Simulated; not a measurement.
hypothetical WSi2 (space group Fddd)

```
CELL_PARAMETERS angstrom
      0.00000     3.93679     4.45742
      2.27841     0.00000     4.45742
      2.27841     3.93679     0.00000
ATOMIC_POSITIONS crystal
  Si 0.66397 0.33603 0.66397
  Si 0.33603 0.66397 0.33603
  Si 0.58603 0.91397 0.58603
  Si 0.91397 0.58603 0.91397
  W  0.00000 0.00000 0.00000
  W  0.25000 0.25000 0.25000
```

The volume is varied about the relaxed value V₀ at fixed cell shape. The atoms relax within the cell's symmetry.

These are PBEsol (plane waves to 420 eV, PAW, scalar-relativistic) values and carry that method's errors. k mesh 13×13×13 (Γ-centred), Fermi-Dirac smearing 0.05 eV. The energy includes the smearing's −TS. Spin-orbit coupling is left out, though W is heavy. WSi2 is run without spin polarisation. WSi2 was placed on the given prototype; in this space group it isn't among the measured cells at hand, so it is a hypothetical phase, unless it forms under other conditions; the measured ambient cells at hand have space group No. 139. WSi2 was relaxed with its symmetry unable to fall. The zero of ΔE is the relaxed starting cell.

Problem. Estimate the ΔE (eV/atom) for V/V₀ = 0.950, 0.967, 0.983, 1.050, 1.067.

Solution. 
```json
[
 {"V/V₀": "0.950", "ΔE (eV/atom)": "0.026"},
 {"V/V₀": "0.967", "ΔE (eV/atom)": "0.011"},
 {"V/V₀": "0.983", "ΔE (eV/atom)": "0.003"},
 {"V/V₀": "1.050", "ΔE (eV/atom)": "0.022"},
 {"V/V₀": "1.067", "ΔE (eV/atom)": "0.038"}
]
```

(Under strain, the slope of the energy per volume gives the stress and its curvature an elastic modulus.)
